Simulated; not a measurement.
NaGa$_{4}$:
```cif
data_Ga8Na2
_chemical_formula_sum 'Ga8 Na2'
_space_group_name_H-M_alt 'I4/mmm'
_space_group_IT_number 139
_space_group_name_Hall '-I 4 2'
_cell_length_a 4.27463
_cell_length_b 4.27463
_cell_length_c 11.33771
_cell_angle_alpha 90.000
_cell_angle_beta 90.000
_cell_angle_gamma 90.000
loop_
_atom_site_label
_atom_site_type_symbol
_atom_site_symmetry_multiplicity
_atom_site_Wyckoff_symbol
_atom_site_fract_x
_atom_site_fract_y
_atom_site_fract_z
_atom_site_occupancy
Ga1 Ga 4 d 0.00000 0.50000 0.25000 1
Na1 Na 2 a 0.00000 0.00000 0.00000 1
Ga2 Ga 4 e 0.00000 0.00000 0.38936 1
```
(The calculation used a cell of 5 atoms; values per cell refer to that cell.)

Relaxed at zero pressure with plane-wave PAW PBE.

Task: The volume is raised by 6 % and shape and atoms relax at that volume. What pressure results, and how do the axes share the change?

Result: -2.0 GPa; a 2.4 %, b 2.4 %, c 1.1 %; the energy rises by 8 meV/atom.

Task: Give the new structure.

Result: 
Space group I4/mmm (No. 139); a = 4.3762 Å, b = 4.3762 Å, c = 11.4667 Å, α = 90.00°, β = 90.00°, γ = 90.00°

| atom | site | symmetry | x | y | z |
|---|---|---|---|---|---|
| Ga | 4d | -4m2 | 0.0000 | 0.5000 | 0.2500 |
| Na | 2a | 4/mmm | 0.0000 | 0.0000 | 0.0000 |
| Ga | 4e | 4mm | 0.0000 | 0.0000 | 0.3885 |

The phase is kept; no other phase was compared at this pressure.

The workflow started from an entry of the Crystallography Open Database (COD). Whether it is the stable phase at ambient conditions was not checked. The PBE relaxation kept the symmetry of its start; whether a distortion lowers the energy is not shown. Axis ratios of metals converge slowly with the k-mesh, so a and c are less sure than the volume.

Potentials: the later of the program's two PAW sets.
